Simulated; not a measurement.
The relaxed structure here is a generated cell of Si2W: the first start was made by placing the elements on the sites of a structure type, and the end was not matched to a known phase here, so it may be hypothetical. Known forms of Si2W include space group No. 139.

One stationary structure of Si$_{2}$W. These are r2SCAN (plane waves to 500 eV, PAW, scalar-relativistic) values and carry that method's errors.

```cif
data_Si8W4
_chemical_formula_sum 'W4 Si8'
_space_group_name_H-M_alt 'P 1'
_space_group_IT_number 1
_cell_length_a 4.72389
_cell_length_b 4.72389
_cell_length_c 8.04683
_cell_angle_alpha 90.000
_cell_angle_beta 90.000
_cell_angle_gamma 120.000
loop_
_space_group_symop_operation_xyz
  'x, y, z'
loop_
_atom_site_label
_atom_site_type_symbol
_atom_site_fract_x
_atom_site_fract_y
_atom_site_fract_z
_atom_site_occupancy
W1 W 0.33333 0.66667 0.57249 1
W2 W 0.66667 0.33333 0.07249 1
W3 W 0.66667 0.33333 0.42751 1
W4 W 0.33333 0.66667 0.92751 1
Si1 Si 0.00000 0.00000 0.50000 1
Si2 Si 0.00000 0.00000 0.00000 1
Si3 Si 0.82959 0.17041 0.75000 1
Si4 Si 0.65918 0.82959 0.25000 1
Si5 Si 0.82959 0.65918 0.75000 1
Si6 Si 0.17041 0.82959 0.25000 1
Si7 Si 0.34082 0.17041 0.75000 1
Si8 Si 0.17041 0.34082 0.25000 1
```

### Question
Find the space group and the Wyckoff positions (tolerance 0.01 Å).

### Answer
Space group P6₃/mmc (No. 194); a = 4.724 Å, b = 4.724 Å, c = 8.047 Å, α = 90.00°, β = 90.00°, γ = 120.00°

```tsv
atom	site	symmetry	x	y	z
W	4f	3m.	0.6667	0.3333	0.0725
Si	2a	-3m.	0.0000	0.0000	0.0000
Si	6h	mm2	0.1704	0.3408	0.2500
```

This is the AFLOW prototype AB2_hP12_194_f_ah (C14, as in MgZn2).

### Question
Give the shortest distances between elements (the closest pairs, up to four, under 3.6 Å).

### Answer
Si–Si 2.31 Å; Si–W 2.76 Å; W–W 2.86 Å.

```json
{
 "volume_per_atom": "12.96 Å³",
 "band_gap": "no gap (metallic)",
 "Density of states at the Fermi level": "about 0.60 states/eV/atom (0.05 eV Fermi–Dirac broadening, 9×9×5 k-mesh)"
}
```

No spin polarisation in the result.

The run could not lose the symmetry of its start, so the end can be a saddle point.
